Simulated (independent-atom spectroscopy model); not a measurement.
# X-ray reflectivity of CoSi₂ / InP

Calculated: specular X-ray reflectivity by Parratt recursion with Névot-Croce roughness and Henke factors; no beam divergence or background; θ is the grazing angle of incidence, not 2θ. Photon energy 6930.3 eV; layers from the top.

| layer | density (g/cm³) | thickness (nm) | roughness of its top (nm) |
| --- | --- | --- | --- |
| CoSi₂ | 4.27 | 42.6 | 0.63 |
| InP | 4.81 | substrate | 0.87 |

(θ (°), log₁₀ R): (0.080, -0.01), (0.110, -0.01), (0.140, -0.01), (0.170, -0.01), (0.200, -0.02), (0.230, -0.02), (0.260, -0.03), (0.290, -0.04), (0.320, -0.07), (0.350, -0.67), (0.380, -0.92), (0.410, -1.12), (0.440, -1.33), (0.470, -1.65), (0.500, -1.61), (0.530, -1.84), (0.560, -2.06), (0.590, -2.02), (0.620, -2.17), (0.650, -2.41), (0.680, -2.40), (0.710, -2.43), (0.740, -2.65), (0.770, -2.76), (0.800, -2.72), (0.830, -2.82), (0.860, -3.02), (0.890, -3.04), (0.920, -3.02), (0.950, -3.16), (0.980, -3.32), (1.010, -3.30), (1.040, -3.32), (1.070, -3.47), (1.100, -3.59), (1.130, -3.55), (1.160, -3.59), (1.190, -3.75), (1.220, -3.83), (1.250, -3.80), (1.280, -3.86), (1.310, -4.01), (1.340, -4.07), (1.370, -4.04), (1.400, -4.12), (1.430, -4.26), (1.460, -4.30), (1.490, -4.28), (1.520, -4.36), (1.550, -4.49)

The reflectivity stays below one half from 0.35° on. Away from its ends the grid shows 7 minima deeper than 0.02 in log₁₀ R, and log₁₀ R is -4.5 at 1.55°.
